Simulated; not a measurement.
## How far is this Sb₅Se from the hull?

The calculation used DFT PBE, scalar-relativistic, plane waves, PAW. All cells share a 420 eV cutoff and Γ-centred k meshes spaced at most about 0.3 Å⁻¹ (about 0.25 or finer for metals, 2π included). No spin polarisation.

Formation energies are uncorrected and refer to the elements' standard structures at the same level.

These are static total energies at zero pressure. Weakly bound directions are ill-defined at this level, which has no dispersion term (Sb2Se3 Pnma). Spin–orbit coupling, which can matter for Sb, is left out. The reference form of Se is held partly by dispersion forces, which this level lacks.

The competitors are the elements and 2 reference phases of this chemical system (from databases or known types: Sb2Se3, SbSe), relaxed at the same level; other known phases may be missing.

The candidate was reached from: Hf5Pb type (P4/mmm).

Space group P4/mmm (No. 123). a = 3.743 Å, b = 3.743 Å, c = 11.244 Å, α = 90.00°, β = 90.00°, γ = 90.00°
```tsv
atom	site	symmetry	x	y	z
Sb	2h	4mm	0.5000	0.5000	0.3252
Sb	2g	4mm	0.0000	0.0000	0.1595
Sb	1b	4/mmm	0.0000	0.0000	0.5000
Se	1c	4/mmm	0.5000	0.5000	0.0000
```

Task: Into what would it decompose?

Result: Its formation energy is 0.211 eV/atom. The lowest competing mixture at this composition is this:

| phase | space group | source | share of atoms | ΔE_f (eV/atom) |
| --- | --- | --- | --- | --- |
| Sb | - | element | 0.7222 | -0.0015 |
| Sb2Se3 | Pnma (No. 62) | Materials Project | 0.2778 | -0.263 |

The lowest database cell of Sb (-0.0015) lies slightly below the reference, hence the non-zero entry.

The mixture lies at -0.074 eV/atom, and the candidate lies 0.28 eV/atom above it (0.29 eV/atom from unrounded values). The candidate matches no cell in the subsets of the Crystallography Open Database and the Materials Project at hand. The margin is far too high for a likely synthesis.
